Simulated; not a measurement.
Question: GaAs (wurtzite, space group No. 186) is relaxed with LDA (plane waves, PAW). What lattice parameters of the conventional cell result?

Answer: a = 3.948 Å, c = 6.510 Å.

Question: Give the free coordinates with the occupied sites.

Answer: In one choice of origin and axes:

```tsv
atom	site	symmetry	x	y	z
Ga	2b	3m.	0.3333	0.6667	0.0001
As	2b	3m.	0.3333	0.6667	0.3739
```

Question: Is it a metal or does it have a gap at this level?

Answer: A gap of 0.50 eV, direct.

Space group P6_3mc (wurtzite). The workflow started from a Materials Project entry (that database holds measured and hypothetical structures alike); the Crystallography Open Database copy checked does not list it. It is not the phase usual at ambient conditions (space group No. 216). The LDA relaxation kept the symmetry of its start; phonons on a q-mesh show no instability. Scalar-relativistic: spin–orbit coupling is off unless named, which matters more the heavier the elements.

Potentials: the earlier of the program's two PAW sets. The files were generated under PBE; for other functionals the program regenerates the frozen cores, and for LDA and PBEsol the local potential too.
